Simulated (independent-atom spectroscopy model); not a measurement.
## Angle-resolved photoemission from 0.65 nm Ag on Si

Calculated: angle-resolved photoelectron peak ratio of a uniform film on a substrate, with effective attenuation lengths from TPP-2M inelastic mean free paths (nominal band gaps) corrected for elastic scattering by the single-scattering albedo, Dirac-Hartree-Slater cross sections, magic-angle geometry in the dipole approximation. Angles are from the surface normal. Film Ag (9.45 g/cm³) on Si (2.33 g/cm³), photon energy 1486.7 eV, peaks Ag 3d5/2 (film) and Si 2s (substrate).

Attenuation lengths: 1.33 nm for the film peak in the film, 1.54 nm for the substrate peak in the film and 2.75 nm in the substrate.

The ratio is R = R∞·[1 − exp(−d/(L_f cos θ))]/exp(−d/(L_s cos θ)), with L_f and L_s the first two lengths and R∞ = 5.597 the ratio of the bulk signals, which holds the third.

```csv
emission angle (°),film/substrate ratio
0,3.31
10,3.37
20,3.56
30,3.94
40,4.59
45,5.08
50,5.76
55,6.71
```
